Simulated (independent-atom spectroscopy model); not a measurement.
Simulated: angle-resolved photoelectron peak ratio of a uniform film on a substrate, with effective attenuation lengths from TPP-2M inelastic mean free paths (nominal band gaps) corrected for elastic scattering by the single-scattering albedo, Dirac-Hartree-Slater cross sections, magic-angle geometry in the dipole approximation. Angles are from the surface normal. Film Be (1.67 g/cm³) on GaAs (5.32 g/cm³), photon energy 1486.7 eV, peaks Be 1s (film) and Ga 2p3/2 (substrate).

Attenuation lengths: 3.12 nm for the film peak in the film, 1.08 nm for the substrate peak in the film and 0.826 nm in the substrate.

Problem. The model is R = R∞·[1 − exp(−d/(L_f cos θ))]/exp(−d/(L_s cos θ)), with L_f and L_s the lengths of the film and substrate peaks in the film, and R∞ = 0.1729 the ratio of the two bulk signals. How thick is the film?

```tsv
emission angle (°)	film/substrate ratio
0	0.0890
10	0.0913
20	0.0988
30	0.114
40	0.142
45	0.165
50	0.199
55	0.252
```

Solution. d = 0.84 nm. At normal emission 1 − exp(−d/L_f) = 0.236 and exp(−d/L_s) = 0.459, which gives R ≈ 0.0890.
